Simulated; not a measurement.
A starting guess for MgTe in the zincblende structure (bulk crystals normally take the wurtzite one):

```
CELL_PARAMETERS angstrom
      0.00000     3.20099     3.20099
      3.20099     0.00000     3.20099
      3.20099     3.20099     0.00000
ATOMIC_POSITIONS crystal
  Te 0.75000 0.75000 0.75000
  Mg 0.00000 0.00000 0.00000
```

Question: What pressure does PBE in a plane-wave PAW code find here?

Answer: 1.9 GPa.

Question: Cell and atoms are relaxed under the start's symmetry. What changes?

Answer: The volume grows by 5.2 % and the energy changes by -9 meV/atom; space group F-43m. Structure at the end of this first relaxation, on a coarse k-mesh:
```
CELL_PARAMETERS angstrom
      0.00000     3.25580     3.25580
      3.25580     0.00000     3.25580
      3.25580     3.25580     0.00000
ATOMIC_POSITIONS crystal
  Te 0.75000 0.75000 0.75000
  Mg 0.00000 0.00000 0.00000
```

Symmetry was held in the PBE relaxation. Scalar-relativistic: spin–orbit coupling is off unless named, which matters more the heavier the elements.

Potentials: the later of the program's two PAW sets.
